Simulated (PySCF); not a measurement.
A molecule has these computed properties:

```
Property                                                                                             Result
-----------------------------------------------------------------------------------------------  ----------
orbital gap (PBE/def2-TZVPD, PySCF; gas phase, geometry B3LYP-D3(BJ)/def2-TZVP)                     7.55 eV
orbital gap (PBE0/def2-TZVPD, PySCF; gas phase, geometry B3LYP-D3(BJ)/def2-TZVP)                    9.97 eV
mean static polarisability (PBE0/def2-TZVPD, PySCF; gas phase, geometry B3LYP-D3(BJ)/def2-TZVP)  29.6 bohr³
highest occupied level (PBE0/def2-TZVPD, PySCF; gas phase, geometry B3LYP-D3(BJ)/def2-TZVP)       -16.30 eV
highest occupied level (PBE/def2-TZVPD, PySCF; gas phase, geometry B3LYP-D3(BJ)/def2-TZVP)        -14.94 eV
mean static polarisability (PBE/def2-TZVPD, PySCF; gas phase, geometry B3LYP-D3(BJ)/def2-TZVP)   30.1 bohr³
```

Task: Which substance is it?
A) HFMgS (SMILES [F][Mg][SH])
B) CH5S+ (SMILES C[SH2+])
C) SSn (SMILES [S]=[Sn])
D) C2H6Bi+ (SMILES [CH3][Bi+][CH3])

Result: B, CH5S+ (SMILES C[SH2+]). The others differ: HFMgS (SMILES [F][Mg][SH]) has highest occupied level -6.26 eV (PBE/def2-TZVPD, PySCF) and highest occupied level -7.43 eV (PBE0/def2-TZVPD, PySCF); SSn (SMILES [S]=[Sn]) has orbital gap 3.09 eV (PBE/def2-TZVPD, PySCF; gas phase, geometry PBE-D3(BJ)/def2-TZVP) and highest occupied level -6.32 eV (PBE/def2-TZVPD, PySCF; gas phase, geometry PBE-D3(BJ)/def2-TZVP); C2H6Bi+ (SMILES [CH3][Bi+][CH3]) has orbital gap 1.77 eV (PBE/def2-TZVPD, PySCF; gas phase, geometry B3LYP-D3(BJ)/def2-SVP) and mean static polarisability 63.5 bohr³ (PBE/def2-TZVPD, PySCF; gas phase, geometry B3LYP-D3(BJ)/def2-SVP).
